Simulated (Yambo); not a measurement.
Yambo run on SiO2 (space group C2/c, No. 15). The wavefunctions are LDA (Quantum ESPRESSO, PseudoDojo norm-conserving, 84 Ry, no spin-orbit coupling) ones on a 2×2×1 mesh (32 occupied bands); a = b = 5.0784 Å, c = 8.7204 Å, α = β = 109.75°, γ = 57.38°.

Yambo input:

```
rim_cut
gw0
dyson
el_el_corr
HF_and_locXC
ppa
em1d
RandQpts= 1000000
RandGvec= 1 Ry
EXXRLvcs= 84 Ry
VXCRLvcs= 336 Ry
Chimod= "HARTREE"
% BndsRnXp
 1 | 253 |
%
NGsBlkXp= 7 Ry
% LongDrXp
 1.0 | 1.0 | 1.0 |
%
PPAPntXp= 27.2114 eV
% GbndRnge
 1 | 164 |
%
GTermKind= "none"
DysSolver= "n"
ExtendOut
% QPkrange
 1 | 1 | 32 | 33 |
%
```

k points by index: 1 = Γ.

Resulting energies as the program prints them:

```
#    K-point    Band    Eo [eV]    E [eV]    E-Eo [eV]    Vxc [eV]    Vnlxc [eV]    Sc|Eo [eV]    Sc|E [eV]    dSc/dw|Eo [eV]    Re(Z)    Im(Z)
#
    1    32    0.000000    -1.444554    -1.444554    -19.64445    -25.56696    4.169890    4.477956    -5.802685    0.824235    -0.001027
    1    33    5.616313    7.139068    1.522756    -9.892647    -5.360065    -2.805150    -3.009827    -3.657370    0.881518    -0.731832E-3
```
(The two width columns are left out.) Convergence of these settings isn't established.

Geometry of the Materials Project entry, not relaxed at this level.

This is not the ordinary phase of the substance.
